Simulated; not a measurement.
# PtSe₂, one structure, two calculations

Cell: a structure deposited in the COD (the entry's cell lengths or inner coordinates differ somewhat from later room-temperature determinations), taken as it stands.

```yaml
crystal:
  lattice:
    - [3.72400, 0.00000, 0.00000]
    - [-1.86200, 3.22508, 0.00000]
    - [0.00000, 0.00000, 5.06200]
  atoms:
    - { symbol: Pt, position: [0.00000, 0.00000, 0.00000] }
    - { symbol: Se, position: [0.33333, 0.66667, 0.25000] }
    - { symbol: Se, position: [0.66667, 0.33333, 0.75000] }
```

Atoms are numbered from 1 in the order listed; like atoms form one site, named after its first atom.

First run. Level of theory: DFT, PBE, plane waves and PAW, scalar-relativistic, 420 eV cutoff, Γ-centred 9×9×6 k-points, Fermi–Dirac smearing 0.02 eV.

```
site  atom  V_zz (10²¹ V/m²)     η
  Pt     1              8.65  0.00
  Se     2             -5.51  0.00
```

Second run. The same atoms and settings, except that the mesh is 10×10×7 and the Fermi–Dirac smearing is 0.05 eV.

Task: What does the second run give?

Result: 

```csv
site,atom,V_zz,η,change of V_zz
Pt,1,8.85,0.00,+0.20
Se,2,-5.28,0.00,+0.23
```

The largest change of V_zz is on Se, from -5.51 to -5.28. In per cent, |V_zz| changes by +2 on Pt, -4 on Se (all sites that start above 2).

At this cell the PBE pressure is 7 GPa, so with PBE the cell would grow if it were relaxed. The largest force is 0.6 eV/Å, so the atoms aren't at the calculated equilibrium and relaxing them would move these values. Spin–orbit coupling is left out, which by the program's warning shifts gradients at and beside heavy atoms such as Pt by some per cent, and by up to a factor of two.
For the first run: Semilocal functionals make gaps too small and can close them, so the real compound need not be a metal.

Cost: of two timed runs behind this (inputs of 3 atoms), the shorter took 7.6 s of wall time and the longer 10 s, on one thread of Arm Neoverse V2. Launch command: `dft run input.yaml --threads 1 --pin off --max-ram 3072MiB --backend cpu --events-out ev --progress --plain --runs-dir out`. The hosts were shared, and the program was a development build.
